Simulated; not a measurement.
Settings compared: YbSn2Bi2

Input:

```yaml
crystal:
  lattice:
    - [2.46283, 4.265743, 0.0]
    - [-2.46283, 4.265743, 0.0]
    - [0.0, 0.0, 8.315714]
  atoms:
    - { symbol: Yb, position: [0.0, 0.0, 0.0] }
    - { symbol: Sn, position: [0.3333, 0.3334, 0.74154] }
    - { symbol: Sn, position: [0.6667, 0.6666, 0.25846] }
    - { symbol: Bi, position: [0.3333, 0.3334, 0.368] }
    - { symbol: Bi, position: [0.6667, 0.6666, 0.632] }
  symmetry: { tolerance: 0.0003 }
kpoints:
  mp_grid: { grid: [4, 4, 2], shift: [0, 0, 0] }
magnetization:
  spin_polarized: false
scf:
  occupations: { method: gaussian, width: 0.2191 }
hamiltonian:
  pseudopotentials: { kind: paw }
  xc: r2scan
basis:
  ecutwfc: 500
output:
  forces: true
  stress: true
  eigenvalues: true
```

Launch command:

```bash
dft run input.yaml --threads 1 --pin off --max-ram 2560MiB --backend cpu --events-out ev --progress --plain --runs-dir out
```

Origin of the cell: a known structure type with other elements, at an estimated volume, so it need not be a known compound.

Output of this run (shortened):

```
SCF iter   1: F=—  HF=-50705.200639 eV  Δρ=1.43e-2  dr2=4.17e-1  dr2_τ=1.17e-2
SCF iter   2: F=—  HF=-50721.474754 eV  Δρ=7.85e-1  dr2=1.21e3  dr2_τ=2.16e-1  recentre
SCF iter   3: F=—  HF=-50705.203027 eV  Δρ=1.34e-2  dr2=3.63e-1  dr2_τ=9.21e-3  defer=18
SCF iter   4: F=—  HF=-50705.172119 eV  Δρ=1.12e-2  dr2=2.70e-1  dr2_τ=9.85e-4  defer=18
SCF iter   5: F=—  HF=-50705.146573 eV  Δρ=9.11e-3  dr2=1.58e-1  dr2_τ=1.25e-4  defer=17
[… 9 lines left out …]
SCF iter  15: F=—  HF=-50705.111124 eV  Δρ=6.12e-5  dr2=6.16e-6  dr2_τ=2.15e-8  defer=35
SCF iter  16: F=—  HF=-50705.111124 eV  Δρ=5.30e-5  dr2=5.78e-6  dr2_τ=3.75e-9  defer=35
SCF iter  17: F=—  HF=-50705.111124 eV  Δρ=2.38e-5  dr2=1.24e-6  dr2_τ=7.82e-9  defer=35
SCF iter  18: F=—  HF=-50705.111124 eV  Δρ=8.73e-6  dr2=1.47e-7  dr2_τ=4.19e-10  defer=35
SCF iter  19: F=-50705.111124 eV  HF=-50705.111124 eV  Δρ=6.99e-7  dr2=9.50e-10  dr2_τ=3.33e-11
SCF 1 converged in 19 iterations: F = -50705.111124 eV  dr2 = 9.50e-10
SCF converged after 19 iterations
Free energy (F): -50705.111124 eV
Harris-Foulkes:  -50705.111124 eV  (|F-HF|=1.22e-9)
Internal energy: -50705.046756 eV  (E = F + TS)
E sigma→0 (E₀):  -50705.078940 eV
Entropy (-TS):   -0.064368 eV (-12.874 meV/atom)
Fermi energy:    9.663104 eV
--- Per-component energies (eV) ---
  E_band       = -518.058899
  E_kinetic    = 1326.161400
  E_local      = -12071.235806  (includes V_loc(G=0)·N_el)
  E_nonlocal   = 1613.141918
  E_hartree    = 5260.614152
  E_xc         = -1188.996691
  E_vxc        = -747.886225  (∫ρ·V_xc dr)
  E_paw        = -37065.647565  (= ΣΔE_a)
  E_vpaw       = -1208.907930  (= ΣTr[D̂ρ^β])
  E_aug_tail   = -0.000572  (compensation charges beyond the density's cutoff)
  E_vtau       = 49.437727  (kinetic-family band-sum trace: ∫τ·v_τ [+ j·A + Jᵃ·Aᵃ] dr)
  E_ewald      = -8583.154531
  E_core_change = 4.070940  (= ΣΔE_core)
  E_smearing   = -0.064368  (= −TS)
  Σ components = -50705.111124   (vs F -50705.111124, Δ=0.00e0)
--- Forces (eV/Å), atoms counted from 1 ---
  atom   1  Yb     0.000000    -0.000000     0.000000
  atom   2  Sn     0.000000    -0.000000     1.269416
  atom   3  Sn    -0.000000     0.000000    -1.269416
  atom   4  Bi    -0.000000    -0.000000    -0.853448
  atom   5  Bi    -0.000000     0.000000     0.853448
  max |Σ_I F_I| component: 1.11e-16 eV/Å
--- Stress (GPa, compression-positive) ---
        1.989967       0.000000       0.000000
       -0.000000       1.989967      -0.000000
        0.000000      -0.000000       0.047928
  P = ⅓ Tr σ = 1.3426 GPa (13.426 kbar)
```

The same input was run again with these changes:

1. `crystal.symmetry` { tolerance: 0.0003 } → { detect: false }; `scf.lower_state_search` default → standard
2. `basis.xc_grid` default → 1; `magnetization` { spin_polarized: false } → { spin_polarized: true } (starts: flip); typed moments: none
3. `scf.convergence.dr2_threshold` default → 1.0e-06; `scf.occupations.width` 0.2191 → 0.3
4. `scf.convergence.dr2_threshold` default → 1.0e-20; `scf.max_iter` default → 60

| run | end | SCF iterations | P (GPa) | max force component (eV/Å) | gap on mesh (eV) | moment (μB) | ΔE(σ→0) (meV/atom) |
| --- | --- | --- | --- | --- | --- | --- | --- |
| base | converged | 19 | 1.34 | 1.269 | – | – | 0 |
| 1 | converged | 18 | 1.34 | 1.269 | – | – | 0.00 |
| 2 | converged | 38 | 1.37 | 1.275 | – | 0.00 | -0.96 |
| 3 | converged | 14 | 1.34 | 1.293 | – | – | 2.17 |
| 4 | converged | 38 | 1.34 | 1.269 | – | – | 0.00 |

Energies are compared only where functional, datasets, charge and starting cell are the same.

Caveats of the base run: f shells without a U or exact exchange are poorly placed; no spin polarisation, so a magnetic state may lie lower; no spin-orbit coupling, though heavy elements are present; the k mesh is coarse if the cell is a metal; wide smearing.

Run 2: spin is on but no moment was typed.
Run 3: the SCF threshold is loose for forces.

The base run ran for 19 s of wall time on 1 CPU thread(s) of a shared host, from the program's own first density.
